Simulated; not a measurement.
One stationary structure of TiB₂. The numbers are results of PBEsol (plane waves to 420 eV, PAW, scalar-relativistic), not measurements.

```cif
data_B2Ti
_chemical_formula_sum 'Ti1 B2'
_space_group_name_H-M_alt 'P 1'
_space_group_IT_number 1
_cell_length_a 3.01703
_cell_length_b 3.01703
_cell_length_c 3.18561
_cell_angle_alpha 90.000
_cell_angle_beta 90.000
_cell_angle_gamma 120.000
loop_
_space_group_symop_operation_xyz
  'x, y, z'
loop_
_atom_site_label
_atom_site_type_symbol
_atom_site_fract_x
_atom_site_fract_y
_atom_site_fract_z
_atom_site_occupancy
Ti1 Ti 0.00000 0.00000 0.00000 1
B1 B 0.66667 0.33333 0.50000 1
B2 B 0.33333 0.66667 0.50000 1
```

Problem. Find the space group and the Wyckoff positions (tolerance 0.01 Å).

Solution. Space group P6/mmm (No. 191); a = b = 3.0170 Å, c = 3.1856 Å, α = β = 90.00°, γ = 120.00°

```tsv
atom	site	symmetry	x	y	z
Ti	1a	6/mmm	0.0000	0.0000	0.0000
B	2d	-6m2	0.3333	0.6667	0.5000
```

This is the AFLOW prototype AB2_hP3_191_a_d (C32, as in AlB2).

Problem. Give the shortest distances between elements (the closest pairs, up to four, under 3.6 Å).

Solution. B–B 1.74 Å; B–Ti 2.36 Å; Ti–Ti 3.02 Å.

| Property | Value |
|---|---|
| Volume per atom | 8.37 Å³ |
| Band gap | no gap (metallic) |
| Density of states at the Fermi level | about 0.12 states/eV/atom (0.05 eV Fermi–Dirac broadening, 18×18×15 k-mesh) |

No spin polarisation in the result.

The run could not lose the symmetry of its start.

It was reached from a disturbed copy of a Fm-3m (No. 225) cell (fluorite type), against which it lies -1.77 eV/atom.

The first start was generated by placing the elements on the sites of a structure type. A measured structure of TiB2 has the same space group, P6/mmm (No. 191); the sites were not compared with it.
